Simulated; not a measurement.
The start is a generated cell, ZrSe2 built in the AFLOW prototype A2B_aP6_2_2i_i (as in PI2). The cell and all atomic positions are relaxed at zero pressure with PBEsol (plane waves to 420 eV, PAW, scalar-relativistic). The first steps use a coarse 6×4×4 k-mesh.

Initial structure:
```yaml
crystal:
  lattice:
    - [3.93809, 0.00000, 0.00000]
    - [0.86963, 6.03480, 0.00000]
    - [1.86492, 0.83027, 6.05596]
  atoms:
    - { symbol: Zr, position: [0.39700, 0.36100, 0.53700] }
    - { symbol: Zr, position: [0.60300, 0.63900, 0.46300] }
    - { symbol: Se, position: [0.55700, 0.27000, 0.83500] }
    - { symbol: Se, position: [0.44300, 0.73000, 0.16500] }
    - { symbol: Se, position: [0.82000, 0.19700, 0.30500] }
    - { symbol: Se, position: [0.18000, 0.80300, 0.69500] }
```

Problem. Does the structure survive the relaxation? Give the final space group.

Solution. The space group goes from P-1 (No. 2) to P-3m1 (No. 164); the end is CdI2 type, with 3 atoms in the primitive cell.

Problem. By how much does the energy per atom fall from start to end?

Solution. About 2.8 eV/atom.

Problem. How does the volume per atom move from start to end?

Solution. +2.6 %, from 23.99 to 24.61 Å³/atom.

Problem. How do the shortest distances between atoms change?

Solution. The closest pairs of elements (up to four, under 3.6 Å), start → end: Zr–Zr 1.91 → 3.73 Å; Se–Zr 2.14 → 2.67 Å; Se–Se 3.33 → 3.66 Å.

Final values are on a 14×14×8 k-mesh of the relaxed cell. The start holds a very short contact (Zr–Zr 1.91 Å). No spin polarisation in the result. Without a van der Waals term the distances between weakly bound units are poorly fixed.

The run could not lose the symmetry of its start; a randomly shaken copy of 6 atoms returns to this structure.

Without dispersion the volume is uncertain too.
